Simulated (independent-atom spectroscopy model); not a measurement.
**GdB₂Rh₂C: electron backscattering and penetration**

Material: GdB₂Rh₂C, density 8.705 g/cm³ (from a DFT-relaxed cell). Monte Carlo simulation with 6000 electron tracks, free-atom Dirac elastic cross sections and the Joy-Luo stopping power; no straggling, secondaries or channelling.

Beam tilt 60° from the normal.

| beam (keV) | backscatter coefficient | mean exit energy / beam energy | depth holding 99 % of tracks (nm) | median deposition depth (nm) | radius holding 90 % of exits (nm) |
| --- | --- | --- | --- | --- | --- |
| 5 | 0.54 | 0.78 | 110 | 27 | 66 |
| 7 | 0.54 | 0.78 | 180 | 46 | 110 |
| 25 | 0.56 | 0.81 | 1400 | 360 | 810 |

Run: 0.78 s of CPU time on 1 thread of Intel(R) Xeon(R) Processor @ 2.60GHz (shared host), peak memory 0.87 GiB.
